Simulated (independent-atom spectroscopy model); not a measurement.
Electron backscattering and penetration of Bi₂Te₂PbS₂

Material: Bi₂Te₂PbS₂, density 7.373 g/cm³ (from a cell in the Crystallography Open Database). Monte Carlo simulation with 6000 electron tracks, free-atom Dirac elastic cross sections and the Joy-Luo stopping power; no straggling, secondaries or channelling.

Input settings:

```yaml
task: "sem"
elements: ["Bi", "Te", "Pb", "S"]
counts: [2, 2, 1, 2]
density: 7.373   # g/cm^3
beam_energy: [3, 15, 20]   # keV
tilt: 60   # deg
```

Beam tilt 60° from the normal.

```
beam (keV)  backscatter coefficient  mean exit energy / beam energy  depth holding 99 % of tracks (nm)  median deposition depth (nm)  radius holding 90 % of exits (nm)
         3                     0.57                            0.77                                 75                            17                                 42
        15                     0.61                            0.82                                790                           200                                430
        20                     0.61                            0.82                               1200                           310                                670
```

Run: 0.81 s of CPU time on 1 thread of Intel(R) Xeon(R) Processor @ 2.60GHz (shared host), peak memory 0.87 GiB.
